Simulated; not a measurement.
Question: Volume from LDA minus that from PBE+D3(BJ) (% of the latter), each on its own relaxed cell (plane waves, PAW; no spin–orbit coupling, no Hubbard U), over 18 phases of the class «sulfides, selenides and tellurides»: what sign and size do you expect?

Answer: Mean -3.9 %, median -4.0 %, mean absolute 3.9 %; eight in ten lie between -5.3 and -1.7 %, and 0 % are above zero.

Some cases that may be named, with their rank among the 18 from the lowest: GeS, Pnma (Ge on 4c, S on 4c) -11.2 % (rank 1); CdTe, rock salt -4.5 % (rank 5); SiSe2, Ibam (Se on 8j, Si on 4a) -4.0 % (rank 9); TiS2, CdI2 type -4.0 % (rank 10); MoSe2, P6_3/mmc (Mo on 2c, Se on 4f) -1.7 % (rank 16); Te2Pt, P-3m1 (Te on 2d, Pt on 1a) -1.6 % (rank 17).

The phases are those computed here (of each formula those with measured values and the lowest at some level), not a balanced benchmark, and neither functional is the truth. Pairs that end in unlike spin orders or unlike minima (c/a over 6 % apart, 30 % for weakly bound crystals), magnets with 4f shells, solids of gases and phases set aside for tests are left out.

Not the usual ambient phase: CdTe, rock salt. Weakly bound layers, chains or molecules computed without a dispersion correction, so cells and soft constants are ill determined: GeS, Pnma (Ge on 4c, S on 4c) with LDA; TiS2, CdI2 type with LDA; SiSe2, Ibam (Se on 8j, Si on 4a) with LDA; MoSe2, P6_3/mmc (Mo on 2c, Se on 4f) with LDA; Te2Pt, P-3m1 (Te on 2d, Pt on 1a) with LDA. All cells were relaxed under the symmetry of their starts (and spin orders); stability against distortions was not tested throughout. Named crystals with no word on spin ran without spin polarisation. Spin–orbit coupling is left out wherever it is not named.

Potentials: the later of the program's two PAW sets.

The program is a plane-wave DFT code.
